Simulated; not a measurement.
According to the unnamed program at the PBEsol level (PAW), Ca3BiN in the anti-perovskite structure (Pm-3m) relaxes to a = 4.844 Å. Bi has 12 nearest neighbours from 3.43 Å (cuboctahedral); N has 6 nearest neighbours from 2.42 Å (octahedral). Against the elements it lies at -1.11 eV/atom, with no fitted shifts.

The Kohn–Sham gap is 0.31 eV (direct). The valence maximum lies at Γ and the conduction minimum at Γ. The screened hybrid HSE06 puts the gap at 1.03 eV. Gap from PBEsol with spin–orbit coupling: none (metallic).

An equation-of-state fit gives a bulk modulus of 58.9 GPa. The relaxed-ion elastic constants in GPa are C11 = 126, C12 = 25.7, C44 = 51.7. The elastic constants imply a Debye temperature near 369 K. Perturbation theory gives ε∞ = 13.2. Born charges are Ca +2.49, Bi -3.16, N -4.31 e. Bader charges are Ca +1.30, Bi -1.93, N -1.97 e.

The first step of the workflow began from a Materials Project structure, measured or hypothetical; the Crystallography Open Database files this formula in space group No. 221, but the cells were not matched. Whether it is the stable phase at ambient conditions was not checked. The cell was relaxed with PBEsol under the symmetry of its start; whether a distortion lowers the energy is not shown. The references are the lowest solids computed at this level, not always the standard phases (solids in place of the gases). Spin–orbit coupling is left out wherever it is not named.

Potentials: the later of the program's two PAW sets.
